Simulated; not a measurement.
Starting cell, HfRuP (space group P-62m):

```
CELL_PARAMETERS angstrom
      6.32712     0.00000     0.00000
     -3.16356     5.47945     0.00000
      0.00000     0.00000     3.72819
ATOMIC_POSITIONS crystal
  Hf 0.00000 0.58388 0.50000
  Hf 0.58388 0.00000 0.50000
  Hf 0.41612 0.41612 0.50000
  P  0.66667 0.33333 0.00000
  P  0.33333 0.66667 0.00000
  P  0.00000 0.00000 0.50000
  Ru 0.24567 0.00000 0.00000
  Ru 0.75433 0.75433 0.00000
  Ru 0.00000 0.24567 0.00000
```

The atoms are displaced by Q × the pattern below (from a DFPT mode at Γ, largest move 1; Q in Å), at fixed cell. It is one choice among 2 degenerate patterns.

```json
[
 {"atom": "Hf1", "x": "0.000", "y": "0.000", "z": "0.089"},
 {"atom": "Hf2", "x": "0.000", "y": "0.000", "z": "-0.046"},
 {"atom": "Hf3", "x": "0.000", "y": "0.000", "z": "-0.044"},
 {"atom": "Ru7", "x": "0.000", "y": "0.000", "z": "-0.510"},
 {"atom": "Ru8", "x": "0.000", "y": "0.000", "z": "-0.490"},
 {"atom": "Ru9", "x": "0.000", "y": "0.000", "z": "1.000"}
]
```

Atoms not listed stay in place.

These are LDA (plane waves to 420 eV, PAW, scalar-relativistic) values and carry that method's errors. k mesh 9×9×13 (Γ-centred), Fermi-Dirac smearing 0.05 eV. Energies are smeared free energies. With partly filled bands, energies and forces of such displacements shift with the k mesh and the smearing. HfRuP is run without spin polarisation. HfRuP was relaxed with its symmetry unable to fall. Spin-orbit coupling is left out, though Hf is heavy. This structure of HfRuP comes from the Materials Project and wasn't matched to a measured cell, so whether it has been observed is unchecked. The zero of ΔE is the undisplaced structure. The last digit holds for this mesh only.

```json
[
 {"Q (Å)": "-0.180", "ΔE (meV/cell)": "105.5"},
 {"Q (Å)": "-0.150", "ΔE (meV/cell)": "70.0"},
 {"Q (Å)": "-0.120", "ΔE (meV/cell)": "43.1"},
 {"Q (Å)": "-0.090", "ΔE (meV/cell)": "23.4"},
 {"Q (Å)": "-0.060", "ΔE (meV/cell)": "withheld"},
 {"Q (Å)": "-0.030", "ΔE (meV/cell)": "2.5"},
 {"Q (Å)": "0.000", "ΔE (meV/cell)": "0.0"},
 {"Q (Å)": "0.030", "ΔE (meV/cell)": "2.5"},
 {"Q (Å)": "0.060", "ΔE (meV/cell)": "withheld"},
 {"Q (Å)": "0.090", "ΔE (meV/cell)": "23.4"},
 {"Q (Å)": "0.120", "ΔE (meV/cell)": "43.1"},
 {"Q (Å)": "0.150", "ΔE (meV/cell)": "70.0"},
 {"Q (Å)": "0.180", "ΔE (meV/cell)": "105.5"}
]
```

Q: Fit an even polynomial form (powers 2, 4) to the given rows and predict ΔE at Q = 0.060.

A: Least squares on the 11 given rows: ΔE = (2778)·Q² + (14780)·Q⁴, in meV/cell with Q in Å; root-mean-square residual 0.04 meV/cell. At 0.060 the fit gives 10.2 meV/cell; the calculation gives 10.1 meV/cell, so the interpolation is off by 0.1 (+1.0 %). The quadratic term alone would give 10.0 meV/cell.

(A displaced cell: forces are minus the slopes of the energy, force constants its curvatures, and phonons follow from these.)
